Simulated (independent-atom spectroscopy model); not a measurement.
**Angle-resolved photoemission from 2.5 nm Nb on SrTiO₃**

Simulated: angle-resolved photoelectron peak ratio of a uniform film on a substrate, with effective attenuation lengths from TPP-2M inelastic mean free paths (nominal band gaps) corrected for elastic scattering by the single-scattering albedo, Dirac-Hartree-Slater cross sections, magic-angle geometry in the dipole approximation. Angles are from the surface normal. Film Nb (8.37 g/cm³) on SrTiO₃ (5.12 g/cm³), photon energy 1486.7 eV, peaks Nb 3p3/2 (film) and O 1s (substrate).

Attenuation lengths: 1.59 nm for the film peak in the film, 1.39 nm for the substrate peak in the film and 1.58 nm in the substrate.

The ratio is R = R∞·[1 − exp(−d/(L_f cos θ))]/exp(−d/(L_s cos θ)), with L_f and L_s the first two lengths and R∞ = 2.072 the ratio of the bulk signals, which holds the third.

```
emission angle (°)  film/substrate ratio
                 0                  9.96
                10                  10.3
                20                  11.5
                30                  13.9
                40                  19.0
                45                  23.7
                50                  31.3
                55                  45.0
```
